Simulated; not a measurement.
## BeSnN₂: computed property card

BeSnN2:
```xyz
4
Lattice="1.6455 0.9500 5.2547 -1.6455 0.9500 5.2547 0.0000 -1.9001 5.2547" Properties=species:S:1:pos:R:3 pbc="T T T"
Sn     0.0000     0.0000     7.8821
Be     0.0000     0.0000     0.0000
N      0.0000     0.0000    14.2348
N      0.0000     0.0000     1.5294
```

Space group R-3m (No. 166); conventional cell a = b = 3.2910 Å, c = 15.7642 Å, α = β = 90.00°, γ = 120.00°.

Method: PBEsol in a plane-wave PAW code. The cell and atoms are relaxed at this level. Other levels are named where they apply.

Cell and energy:

```
Quantity                                                       Value
-----------------------------------------------------  -------------
Volume per atom                                             12.32 Å³
Density                                                   5.25 g/cm³
Formation energy from the elements (no fitted shifts)  -0.18 eV/atom
```

Electronic structure:

```
Item                                                                                                                                   Value
------------------------------------------------  ------------------------------------------------------------------------------------------
Band gap                                                                                                                  1.32 eV (indirect)
Valence-band maximum                              off the standard path, at k = (0.115, 0.372, 0.372) in fractions of the reciprocal vectors
Conduction-band minimum                                                                                                                 at Γ
Smallest direct gap on the standard path                                                                                             1.53 eV
Electron effective mass                                                                               0.17, 0.17, 0.33 mₑ (principal values)
Electron effective mass with spin–orbit coupling                                                      0.17, 0.17, 0.33 mₑ (principal values)
Hole effective mass                                                                                    0.40, 0.99, 8.5 mₑ (principal values)
Hole effective mass with spin–orbit coupling                                                           0.40, 0.99, 8.5 mₑ (principal values)
HSE06 gap on the PBEsol cell                                                                                                         2.40 eV
Gap with spin–orbit coupling                                                                                                         1.32 eV
```

Mechanics:

```
Quantity                                                                                             Result
-------------------------------------  --------------------------------------------------------------------
Bulk modulus (Birch–Murnaghan fit)                                                                  152 GPa
Pressure derivative B′                                                                                  4.4
Elastic constants (relaxed ions, GPa)  C11 = 258, C12 = 79.9, C13 = 80.0, C14 = -0.4, C33 = 460, C44 = -0.8
Mechanical stability                                   marginal (the smallest eigenvalue of C is near zero)
```

Dielectric response:

```
Property                                                          Value
----------------------------------------  -----------------------------
Electronic dielectric constant ε∞ (DFPT)      6.51 (xx = yy), 5.81 (zz)
Born charges (a third of the trace)       Sn +3.99, Be +1.56, N -2.78 e
```

Phonons:

```
Item                                                                Result
--------------------------------------------------  ----------------------
Highest zone-centre frequency (without LO–TO term)              1269 cm^-1
Zone-centre stability                               no imaginary mode at Γ
```

The start of the workflow was typed in or built on a structure type; neither database checked (COD, Materials Project) lists it. Whether it is the stable phase at ambient conditions was not checked. The PBEsol relaxation kept the symmetry of its start. The references are the lowest solids computed at this level, not always the standard phases (solids in place of the gases). Scalar-relativistic: spin–orbit coupling is off unless named, which matters more the heavier the elements.

Potentials: the earlier of the program's two PAW sets. The files were generated under PBE; for other functionals the program regenerates the frozen cores, and for LDA and PBEsol the local potential too.
